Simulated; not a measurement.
One stationary structure of Zr. Space group P6₃/mmc (No. 194), hcp (Mg type). Calculation: PBE (plane waves to 420 eV, PAW, scalar-relativistic).

```xyz
2
Lattice="3.2316 0.0000 0.0000 -1.6158 2.7987 0.0000 0.0000 0.0000 5.1738" Properties=species:S:1:pos:R:3 pbc="T T T"
Zr     1.6158     0.9329     1.2934
Zr     0.0000     1.8658     3.8803
```

Volume per atom: 23.40 Å³
Band gap: zero (metallic)
Density of states at the Fermi level: about 0.97 states/eV/atom (0.05 eV Fermi–Dirac broadening, 17×17×9 k-mesh)
Shortest distances: Zr–Zr 3.19 Å
k-mesh: 17×17×9

No spin polarisation in the result.

The run could not lose the symmetry of its start.

It was reached from a disturbed copy of a P6/mmm (No. 191) cell (AFLOW prototype A_hP1_191_a (A_f, as in Sn)), against which it lies -0.37 eV/atom.
